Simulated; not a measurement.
LaS (rock salt, space group No. 225) at seven volumes, the unnamed program at the r²SCAN level (PAW), scaled uniformly. One row is withheld.

```json
[
 {"V (Å³/atom)": "23.223", "P (GPa)": "9.78"},
 {"V (Å³/atom)": "23.989", "P (GPa)": "5.97"},
 {"V (Å³/atom)": "24.755", "P (GPa)": "2.74"},
 {"V (Å³/atom)": "25.520", "P (GPa)": "0.00"},
 {"V (Å³/atom)": "26.286", "P (GPa)": "?"},
 {"V (Å³/atom)": "27.051", "P (GPa)": "-4.30"},
 {"V (Å³/atom)": "27.817", "P (GPa)": "-5.98"}
]
```

**Question.** Fit the shown pressures and predict the withheld one.

**Answer.** Third-order Birch–Murnaghan: P = (3/2)B₀(x^(7/2) − x^(5/2))[1 + (3/4)(B′ − 4)(x − 1)] with x = (V₀/V)^(2/3). Least squares on the six rows gives V₀ = 25.521 Å³/atom, B₀ = 84.02 GPa, B′ = 4.44. At V = 26.286, x = 0.9805 and P = -2.32 GPa. The run itself gave -2.33 GPa.

Space group Fm-3m (rock salt). The workflow started from an entry of the Crystallography Open Database (COD). Whether it is the stable phase at ambient conditions was not checked. The r²SCAN relaxation kept the symmetry of its start; its stability against distortions is not shown here. Spin–orbit coupling is left out wherever it is not named.

Potentials: the later of the program's two PAW sets.
